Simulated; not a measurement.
YN (rock salt), relaxed with r²SCAN (plane waves, PAW): a = 4.8957 Å, b = 4.8957 Å, c = 4.8957 Å, α = 90.00°, β = 90.00°, γ = 90.00°.

| Item | Result |
|---|---|
| gap (eV) | 0.58 |
| ΔH_f (eV/atom) | -1.97 |
| B₀ by P(V) fit (GPa) | 169 |
| electron conductivity mass (mₑ) | 0.21 |

**Question.** The same phase is relaxed and computed with PBE in the same code. What are the cell and these values now?

**Answer.** a = b = c = 4.9059 Å, α = β = γ = 90.00°.

- gap (eV): 0.21
- ΔH_f (eV/atom): -1.69
- B₀ by P(V) fit (GPa): 159
- electron conductivity mass (mₑ): 0.16

All cells were relaxed under the symmetry of their starts (and spin orders); stability against distortions was not tested throughout. Rows with no word on spin ran without spin polarisation. Scalar-relativistic: spin–orbit coupling is off unless named, which matters more the heavier the elements.

Potentials: the later of the program's two PAW sets.

The program is a plane-wave DFT code.

Formation energies count from the lowest solids of the elements computed at the same level, not from gases.
